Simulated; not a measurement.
Computed with an electronic-structure code, DFT PBE, scalar-relativistic, plane waves, PAW. All cells share a 420 eV cutoff and Γ-centred k meshes spaced at most 0.3 Å⁻¹ (0.19 for metals, 2π included).

Temperature and zero-point effects are left out. Only the structures computed here compete, so a lower one can exist. For metals, differences of a few meV/atom aren't resolved. Spin–orbit coupling is left out. No run is spin-polarised.

Which of these relaxed structures of TlPb₃ is the lowest in energy?
A.

```
Tl Pb
1.0
     0.00000    3.99542    3.99542
     3.99542    0.00000    3.99542
     3.99542    3.99542    0.00000
Tl Pb
1 3
Direct
  0.00000 0.00000 0.00000
  0.50000 0.50000 0.50000
  0.25000 0.25000 0.25000
  0.75000 0.75000 0.75000
```

B.

```
Tl Pb
1.0
     5.53020    0.00000    0.00000
    -2.76510    4.78929    0.00000
     0.00000    0.00000   10.14732
Tl Pb
2 6
Direct
  0.33333 0.66667 0.25000
  0.66667 0.33333 0.75000
  0.00000 0.00000 0.25000
  0.00000 0.00000 0.75000
  0.33333 0.66667 0.57991
  0.66667 0.33333 0.07991
  0.33333 0.66667 0.92009
  0.66667 0.33333 0.42009
```

C.

```
Tl Pb
1.0
     6.38318    0.00000    0.00000
     0.00000    6.38318    0.00000
     0.00000    0.00000    6.38318
Tl Pb
2 6
Direct
  0.00000 0.00000 0.00000
  0.50000 0.50000 0.50000
  0.00000 0.50000 0.25000
  0.00000 0.50000 0.75000
  0.25000 0.00000 0.50000
  0.75000 0.00000 0.50000
  0.50000 0.75000 0.00000
  0.50000 0.25000 0.00000
```

A. The Fm-3m (No. 225) one; the nearest of the others lies 36 meV/atom higher.

Time and hardware: 5 of the runs behind this (PBE cell relaxation; inputs of 2 to 8 atoms) took 4.9 s to 5.3 min of wall time each (median 38 s), on 1 to 2 threads of Arm Neoverse V1 (where recorded). Launch command of the longest: `dft run input.yaml --threads 1 --pin off --max-ram 2560MiB --backend cpu --events-out ev --progress --plain --runs-dir out`. Some hosts were shared, and the program was a development build.
